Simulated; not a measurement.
TiPbO₃ (tetragonal-perovskite type, space group P4mm)

```cif
data_O3PbTi
_chemical_formula_sum 'Ti1 Pb1 O3'
_space_group_name_H-M_alt 'P4mm'
_space_group_IT_number 99
_space_group_name_Hall 'P 4 -2'
_cell_length_a 3.84192
_cell_length_b 3.84192
_cell_length_c 4.48707
_cell_angle_alpha 90.000
_cell_angle_beta 90.000
_cell_angle_gamma 90.000
loop_
_atom_site_label
_atom_site_type_symbol
_atom_site_symmetry_multiplicity
_atom_site_Wyckoff_symbol
_atom_site_fract_x
_atom_site_fract_y
_atom_site_fract_z
_atom_site_occupancy
Ti1 Ti 1 b 0.50000 0.50000 0.47506 1
Pb1 Pb 1 a 0.00000 0.00000 0.02361 1
O1 O 1 b 0.50000 0.50000 0.86311 1
O2 O 2 c 0.00000 0.50000 0.37211 1
```

The relaxed cell is deformed in two ways at once: its volume V is scaled, and at that volume it is stretched along z (the c axis of the conventional cell) so that c/a changes. Fractional atomic positions are held.

Method: r2SCAN (plane waves to 500 eV, PAW, scalar-relativistic). k mesh 9×9×8 (Γ-centred), Fermi-Dirac smearing 0.05 eV. Stress and pressure are positive under compression. Points where atoms come too close for the PAW data are left out (x in tables, blank in figures). As the atoms are clamped, bonds stretch with the cell, which overstates energies and stresses. Spin-orbit coupling is left out, though Pb is heavy. TiPbO3 is run without spin polarisation. TiPbO3 was relaxed with its symmetry unable to fall.

Changes of σxx (GPa) from the point V/V₀ = 1.000, (c/a)/(c/a)₀ = 1.000 when one coordinate moves alone (two changes are said to add if the coupling is within 5 % of the smaller one, nearly so within 20 %):

| point | change |
|---|---|
| V/V₀ = 0.960, (c/a)/(c/a)₀ = 1.000 | 7.50 |
| V/V₀ = 0.980, (c/a)/(c/a)₀ = 1.000 | 3.55 |
| V/V₀ = 1.020, (c/a)/(c/a)₀ = 1.000 | -3.19 |
| V/V₀ = 1.040, (c/a)/(c/a)₀ = 1.000 | -6.06 |
| V/V₀ = 1.000, (c/a)/(c/a)₀ = 1.040 | 2.23 |
| V/V₀ = 1.000, (c/a)/(c/a)₀ = 1.080 | 4.57 |

Q: Do the two effects add at V/V₀ = 0.980, (c/a)/(c/a)₀ = 1.080? Give the computed change.

A: The sum of the single changes is 3.55 + (4.57) = 8.12; the calculation gives 8.50, so the coupling contributes 0.38 (under 20 % of the smaller single change, nearly additive).

Q: Do the two effects add at V/V₀ = 1.040, (c/a)/(c/a)₀ = 1.040? Give the computed change.

A: The sum of the single changes is -6.06 + (2.23) = -3.83; the calculation gives -4.16, so the coupling contributes -0.33 (under 20 % of the smaller single change, nearly additive).

Q: What is the change at V/V₀ = 0.960, (c/a)/(c/a)₀ = 1.080, where both move, and how far is it from the sum?

A: The sum of the single changes is 7.50 + (4.57) = 12.07; the calculation gives 12.86, so the coupling contributes 0.79 (under 20 % of the smaller single change, nearly additive).

(Under strain, the slope of the energy per volume gives the stress and its curvature an elastic modulus.)
